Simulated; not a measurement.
**BiTe and its competing phases**

All numbers below come from DFT PBE, scalar-relativistic, plane waves, PAW. Settings: cutoff 420 eV, Γ-centred meshes spaced at most about 0.3 Å⁻¹, and about 0.25 Å⁻¹ or finer for metals (2π included), Gaussian smearing. No spin polarisation.

The zero of energy is the elements' standard structures at the same level; no fitted shifts are applied.

These are static total energies at zero pressure. Weakly bound directions are ill-defined at this level, which has no dispersion term (Bi2Te3 R-3m). These runs have no spin–orbit coupling, which can matter for Bi and Te. The reference form of Te is held partly by dispersion forces, which this level lacks.

The competitors are the elements and 6 reference phases of this chemical system (from databases or known types: Bi2Te, Bi2Te3, Bi4Te3, Bi8Te9, BiTe, BiTe3), relaxed at the same level; other known phases may be missing.

The candidate was reached from: hexagonal BN type (P6_3/mmc).

Space group P6_3/mmc (No. 194). a = 5.471 Å, b = 5.471 Å, c = 6.524 Å, α = 90.00°, β = 90.00°, γ = 120.00°
| atom | site | symmetry | x | y | z |
| --- | --- | --- | --- | --- | --- |
| Bi | 2c | -6m2 | 0.3333 | 0.6667 | 0.2500 |
| Te | 2d | -6m2 | 0.3333 | 0.6667 | 0.7500 |

Problem. Is it stable, and against what?

Solution. Not stable. Its formation energy is 0.090 eV/atom. The lowest competing mixture at this composition is this:

| phase | space group | source | share of atoms | ΔE_f (eV/atom) |
| --- | --- | --- | --- | --- |
| Bi4Te3 | R-3m (No. 166) | COD | 0.5833 | -0.174 |
| Bi2Te3 | R-3m (No. 166) | COD | 0.4167 | -0.241 |

The mixture lies at -0.202 eV/atom, and the candidate lies 0.29 eV/atom above it. The candidate matches no cell in the subsets of the Crystallography Open Database and the Materials Project at hand. A phase this far over the hull is unlikely to be made. The Crystallography Open Database lists this formula in another space group (No. 164, 225).
